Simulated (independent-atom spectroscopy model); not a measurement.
## HfBe₅: X-ray fluorescence

Material: HfBe₅, density 6.101 g/cm³ (from a DFT-relaxed cell). Calculated with the Sherman equation for a thick sample under monochromatic light: primary fluorescence only, ideal detector. Only a fixed set of main lines is modelled (Kα, Kβ; from Sc Lℓ, Lη, Lα, Lβ1-4,6,15, Lγ1-3; from Gd Mα and Mβ, which are rough), and Siegbahn partners within 80 eV are merged at their weighted mean. Lines under 1 keV or 0.3 % are left out.

Input settings:

```yaml
task: "xrf"
elements: ["Hf", "Be"]
counts: [1, 5]
density: 6.101   # g/cm^3
photon_energy: 40.0   # keV
incidence_angle: 30   # deg
take_off_angle: 60   # deg
```

Conditions: 40 keV photons, incidence 30°, take-off 60° from the surface.

| energy (keV) | assignment | relative intensity | depth (μm) |
| --- | --- | --- | --- |
| 1.645 | Hf Mα1,2 | 2.8 | 1.4 |
| 1.699 | Hf Mβ | 0.45 | 0.68 |
| 6.960 | Hf Lℓ | 3.4 | 7.4 |
| 7.893 | Hf Lα1,2 | 100.0 | 9.9 |
| 8.139 | Hf Lη | 1.9 | 11 |
| 8.905 | Hf Lβ4 | 26.2 | 13 |
| 9.023 | Hf Lβ6 | 1.5 | 13 |
| 9.023 | Hf Lβ1 | 90.1 | 13 |
| 9.163 | Hf Lβ3 | 36.0 | 14 |
| 9.346 | Hf Lβ2,15 | 25.3 | 14 |
| 10.516 | Hf Lγ1 | 10.0 | 8.2 |
| 10.866 | Hf Lγ2,3 | 7.6 | 6.6 |

The depth is the 1/e sampling depth of each line in this geometry.

No peak is listed for Be: its lines are not excited, lie outside the range or fall under the cut.
